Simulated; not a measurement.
AlCo:
```xyz
4
Lattice="1.3559 0.7829 7.7777 -1.3559 0.7829 7.7777 0.0000 -1.5657 7.7777" Properties=species:S:1:pos:R:3 pbc="T T T"
Al     0.0000     0.0000     5.8333
Co     0.0000     0.0000    11.6665
Al     0.0000     0.0000    17.4998
Co     0.0000     0.0000     0.0000
```
Starting moments (μB, in the order of the atoms Al Co Al Co): 0.0 0.8 0.0 -0.8.

Relaxed with PBE. Special points in fractions of this cell's reciprocal vectors: Γ (0.000, 0.000, 0.000); T (0.500, 0.500, 0.500); H2 (0.827, 0.173, 0.500); H0 (0.500, -0.173, 0.173); L (0.500, 0.000, 0.000); S0 (0.337, -0.337, 0.000); S2 (0.663, 0.000, 0.337); F (0.500, 0.000, 0.500).

Question: List the band energies nearest the Fermi level at these points for the unnamed program at the PBE level (PAW).

Answer: In eV from the Fermi level; about four levels below and three above (degenerate sets whole), none deeper than 8.9 eV; points with the same levels are listed once.

```csv
k,below,above
Γ ↑,-0.80 -0.80 -0.13 -0.13,3.45 9.74 13.44 13.44
T ↑,-0.81 -0.81 -0.81 -0.81 -0.14 -0.14,6.15 6.34 13.87 13.87
H2 ↑,-2.21 -1.67 -1.46 -0.16,0.41 1.30 1.38
L ↑,-1.08 -0.58 -0.42 -0.41,0.10 0.74 2.35
S0 ↑,-2.21 -1.66 -1.45 -0.14,0.42 1.25 1.38
F ↑,-1.54 -1.18 -0.57 -0.42,0.01 0.74 1.24
```

Space group R-3m. The cell is a constructed one: a structure type filled with these elements; neither database checked (COD, Materials Project) lists it. Its standing as an ambient phase is unchecked. The cell was relaxed with PBE under the symmetry of its start, as lowered by the spin order; its stability against distortions is not shown here. Magnetic state: antiferromagnetic, chosen from 4 collinear starts compared on coarse meshes (ties went to the first, and starts can fall back to one state), not a proven ground state. Point labels and valley counts follow the cell and symmetry of the run, lower than the named group.

Potentials: the later of the program's two PAW sets.
